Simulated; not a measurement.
TiAu:
```yaml
crystal:
  lattice:
    - [4.60067, 0.00000, 0.00000]
    - [0.00000, 2.97769, 0.00000]
    - [0.00000, 0.00000, 4.92429]
  atoms:
    - { symbol: Ti, position: [0.25000, 0.00000, 0.81915] }
    - { symbol: Ti, position: [0.75000, 0.00000, 0.18085] }
    - { symbol: Au, position: [0.25000, 0.50000, 0.32378] }
    - { symbol: Au, position: [0.75000, 0.50000, 0.67622] }
```
The run is spin-polarised; directions of the spins, atom by atom: ↑ ↑ 0 0.

Relaxed with r²SCAN. Special points in fractions of this cell's reciprocal vectors: Γ (0.000, 0.000, 0.000); X (0.500, 0.000, 0.000); S (0.500, 0.500, 0.000); Y (0.000, 0.500, 0.000); Z (0.000, 0.000, 0.500); U (0.500, 0.000, 0.500); R (0.500, 0.500, 0.500); T (0.000, 0.500, 0.500).

Question: List the band energies nearest the Fermi level at these points for plane-wave PAW r²SCAN.

Answer: In eV from the Fermi level; about four levels below and three above (degenerate sets whole), none deeper than 8.9 eV; points with the same levels are listed once.

```
k                      below                above
---  -----------------------  -------------------
Γ ↑  -1.02 -0.67 -0.64 -0.39       1.32 2.05 2.09
X ↑  -3.98 -3.98 -1.29 -1.29  0.01 0.01 0.22 0.22
S ↑  -0.94 -0.94 -0.26 -0.26  2.02 2.02 2.97 2.97
Y ↑  -1.23 -1.07 -0.88 -0.01       1.17 1.88 1.91
Z ↑  -1.22 -0.85 -0.84 -0.78       1.09 1.49 1.67
U ↑  -2.83 -2.83 -1.40 -1.40  0.67 0.67 1.27 1.27
R ↑  -0.24 -0.24 -0.07 -0.07  0.04 0.04 2.05 2.05
T ↑  -1.35 -1.07 -0.65 -0.07       0.49 1.88 2.01
Γ ↓  -3.95 -2.75 -0.93 -0.21       1.07 1.24 1.31
X ↓  -4.34 -4.34 -3.96 -3.96  0.12 0.12 1.10 1.10
S ↓  -1.03 -1.03 -0.61 -0.61  1.71 1.71 3.15 3.15
Y ↓  -1.47 -1.11 -1.02 -0.71       0.30 1.20 1.52
Z ↓  -4.08 -4.06 -0.90 -0.12       0.80 0.99 1.08
U ↓  -3.87 -3.87 -2.59 -2.59  0.71 0.71 1.23 1.23
R ↓  -3.45 -3.45 -1.33 -1.33  0.06 0.06 0.27 0.27
T ↓  -1.64 -1.37 -1.17 -0.09       0.15 0.81 1.51
```

Space group Pmma. The first step of the workflow began from a Materials Project structure, measured or hypothetical; the Crystallography Open Database copy checked does not list it. COD files the formula under space group No. 221. With Ti and Au taken as one species the cell is a distorted hexagonal close packing, near P6_3/mmc but not of that symmetry. Whether it is the stable phase at ambient conditions was not checked. The r²SCAN relaxation kept the symmetry of its start; its stability against distortions is not shown here. The final state is ferromagnetic, chosen from 2 collinear starts compared on coarse meshes (ties went to the first, and starts can fall back to one state), not a proven ground state; experiment finds TiAu a weak itinerant antiferromagnet at low temperature. Other orbital occupations within this spin state were not tried. Spin–orbit coupling is left out wherever it is not named.

Potentials: the later of the program's two PAW sets.
